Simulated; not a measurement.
AlNi:
```
AlNi
1.0
    2.86216     0.00000     0.00000
    0.00000     2.86216     0.00000
    0.00000     0.00000     2.86216
Ni Al
1 1
Cartesian
  0.00000   0.00000   0.00000
  1.43108   1.43108   1.43108
```

Relaxed with PBEsol. Special points in fractions of this cell's reciprocal vectors: Γ (0.000, 0.000, 0.000); X (0.000, 0.500, 0.000); M (0.500, 0.500, 0.000); R (0.500, 0.500, 0.500).

### Question
List the band energies nearest the Fermi level at these points for the unnamed program at the PBEsol level (PAW).

### Answer
In eV from the Fermi level; about four levels below and three above (degenerate sets whole), none deeper than 8.9 eV; points with the same levels are listed once.

```json
[
 {"k": "Γ", "below": "-3.31 -3.31 -1.55 -1.55 -1.55", "above": "5.58 5.58 5.58"},
 {"k": "X", "below": "-2.28 -2.28 -1.45 -0.62", "above": "8.30 10.05 10.05"},
 {"k": "M", "below": "-2.93 -2.93 -2.10 -2.10 -1.00", "above": "1.50 2.64 12.49"},
 {"k": "R", "below": "-4.18 -4.18 -4.18 -0.97 -0.97", "above": "1.95 1.95 1.95"}
]
```

Space group Pm-3m (CsCl type). Symmetry was held in the PBEsol relaxation; of distortions, only those at the zone centre were tested. The workflow began spin-polarised and lost its moments.

Potentials: the earlier of the program's two PAW sets. The files were generated under PBE; for other functionals the program regenerates the frozen cores, and for LDA and PBEsol the local potential too.
